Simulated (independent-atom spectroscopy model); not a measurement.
## Ion backscattering of NiPPd

Material: NiPPd, density 8.53 g/cm³ (from a DFT-relaxed cell). Calculated for a thin film: kinematic factor at the mean atomic weight, Rutherford cross section in the laboratory frame with L'Ecuyer screening, area = atoms × cross section. Energy loss, isotope splitting and nuclear resonances are left out, resolution is ideal, and atoms about as light as the ion give no peak.

Input settings:

```yaml
task: "rbs"
elements: ["Ni", "P", "Pd"]
counts: [1, 1, 1]
density: 8.53   # g/cm^3
ion: "He"
ion_energy: 2.0   # MeV
scattering_angle: 150   # deg
```

Conditions: 2 MeV ⁴He ions, scattering angle 150°.

```
energy (keV)  assignment  relative intensity  kinematic factor  cross section (b/sr)
        1231           P                10.4            0.6156                 0.325
        1550          Ni                37.0            0.7750                  1.15
        1738          Pd               100.0            0.8690                  3.12
```

Question: How do the shares of the listed intensity compare with the atomic fractions?

Answer: Pd: 67.8 % of the intensity, 33.3 % of the atoms; Ni: 25.1 % of the intensity, 33.3 % of the atoms; P: 7.1 % of the intensity, 33.3 % of the atoms. The Rutherford cross section grows roughly as Z².
